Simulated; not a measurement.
**Two-dimensional strain map in SrTe**

The calculation used DFT LDA, scalar-relativistic, plane waves, PAW. The runs took a 420 eV cutoff, a Γ-centred 8×8×8 mesh and Gaussian smearing (0.03 eV). Spin–orbit coupling is left out, which matters for the heavy elements here. No spin polarisation. Energies are free energies at this smearing, counted from the undisturbed cell; pressure is positive in compression.

The undisturbed cell (as given, not relaxed at this level; it stands at -3.3 GPa; this CsCl-type form isn't the usual structure):

```yaml
crystal:
  lattice:
    - [4.08792, 0.00000, 0.00000]
    - [0.00000, 4.08792, 0.00000]
    - [0.00000, 0.00000, 4.08792]
  atoms:
    - { symbol: Sr, position: [0.00000, 0.00000, 0.00000] }
    - { symbol: Te, position: [0.50000, 0.50000, 0.50000] }
```

The cell is strained by p along both x and y and by q along z, fractional coordinates fixed. Points are written (p, q).

Energy above the undisturbed cell in meV/atom (a dash: not computed):

```
 p \ q  -0.030  0.000  0.030
-0.030   -32.7  -22.7    5.6
 0.000   -11.6    0.0   29.1
 0.030    46.2   58.0      –
```

Pressure in GPa:

```csv
p \ q,-0.030,0.000,0.030
-0.030,0.0,-1.2,-2.2
0.000,-2.3,-3.3,-4.0
0.030,-4.0,-4.7,–
```

Gap on the k-mesh in eV:

```csv
p \ q,-0.030,0.000,0.030
-0.030,0.20,0.11,0.02
0.000,0.03,0.36,0.26
0.030,0.16,0.18,–
```

Time and hardware: 8 of the runs behind this (LDA single point; inputs of 2 atoms) took 2.2 to 5.1 s of wall time each (median 4.5 s), on one thread (processor not recorded). The program was a development build.
